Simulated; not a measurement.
Notes on Sc5Si3

```yaml
crystal:
  lattice:
    - [-0.06175, 6.58718, 0.04841]
    - [6.77344, -0.06175, -0.02797]
    - [3.38114, 3.21893, -6.17774]
  atoms:
    - { symbol: Si, position: [0.25658, 0.26274, 0.50003] }
    - { symbol: Si, position: [0.75863, 0.73551, 0.50102] }
    - { symbol: Sc, position: [0.81719, 0.32487, 0.68559] }
    - { symbol: Sc, position: [0.30758, 0.48009, 0.69636] }
    - { symbol: Sc, position: [0.46578, 0.98127, 0.70605] }
    - { symbol: Sc, position: [0.97262, 0.81723, 0.70150] }
    - { symbol: Sc, position: [0.67828, 0.51900, 0.29628] }
    - { symbol: Sc, position: [0.19170, 0.69283, 0.30185] }
    - { symbol: Sc, position: [0.02071, 0.18260, 0.30367] }
    - { symbol: Sc, position: [0.50803, 0.00245, 0.30966] }
    - { symbol: Sc, position: [0.00832, 0.01293, 0.97646] }
    - { symbol: Sc, position: [0.51242, 0.50760, 0.99262] }
    - { symbol: Si, position: [0.87358, 0.36804, 0.00508] }
    - { symbol: Si, position: [0.37222, 0.12977, 0.00468] }
    - { symbol: Si, position: [0.13245, 0.61355, 0.00165] }
    - { symbol: Si, position: [0.62123, 0.87963, 0.00073] }
```

Method: r2SCAN, no spin polarisation; PAW, plane waves to 500 eV, 3×3×3 Γ-centred mesh, fermi-dirac occupations (width 0.0215 eV), atoms fixed.

(1) Which atom feels the largest force, and which way?

(2) Metal or insulator?

(3) Is the cell too large or too small?

Origin: a known structure type with other elements, at an estimated volume, so it need not be a known compound. Caveats: many states at the Fermi level without spin polarisation, so a magnetic state may lie lower; the k mesh is coarse if the cell is a metal; atoms or cell far from equilibrium.

Answers

(1) The largest is on Sc4: 1.16 eV/Å, components (0.39, 0.89, -0.64). It makes 143° with the line to a nearest neighbour, Si1 at 2.63 Å, pointing away from it.

(2) It is a metal, with about 17 states/eV a cell as the mean within 0.25 eV of the Fermi level, mostly Sc d (84 %).

(3) The pressure is 15.1 GPa (compression positive), so with the atoms held at these fractions the cell would first expand; the forces are large, so a full relaxation may end otherwise. The principal stresses 10.4, 14.7, 20.3 GPa differ, so its shape would change too.

Timing: the run behind this (16 atoms in its input) took 54 s on one thread (processor not recorded). The program was a development build.
